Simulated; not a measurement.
In2O3 (corundum, R-3c) at seven volumes, PBEsol in a plane-wave PAW code, shape and atoms relaxed at each. One row is withheld.

```csv
V (Å³/atom),P (GPa),gap on the k-mesh (eV)
11.603,?,?
11.985,11.38,1.47
12.368,5.29,1.29
12.751,0.00,1.11
13.133,-4.54,0.93
13.516,-8.39,0.75
13.898,-11.66,0.58
```

Q: Fit the shown pressures and predict the withheld one.

A: Third-order Birch–Murnaghan: P = (3/2)B₀(x^(7/2) − x^(5/2))[1 + (3/4)(B′ − 4)(x − 1)] with x = (V₀/V)^(2/3). Least squares on the six rows gives V₀ = 12.750 Å³/atom, B₀ = 162.0 GPa, B′ = 4.15. At V = 11.603, x = 1.0649 and P = 18.58 GPa. The run itself gave 18.36 GPa.

Q: Do the same for the gap.

A: A parabola in y = ln(V/V₀) gives E_g = 1.11 + (-6.0)y + (-2)y² eV; at y = -0.0943 that is 1.65 eV. The run gave 1.62 eV.

The first step of the workflow began from a Materials Project structure, measured or hypothetical; the Crystallography Open Database files this formula in space group No. 167, but the cells were not matched. It is not the phase usual at ambient conditions (space group No. 206). Symmetry was held in the PBEsol relaxation; whether a distortion lowers the energy is not shown. Spin–orbit coupling is left out wherever it is not named.

Potentials: the earlier of the program's two PAW sets. The files were generated under PBE; for other functionals the program regenerates the frozen cores, and for LDA and PBEsol the local potential too.
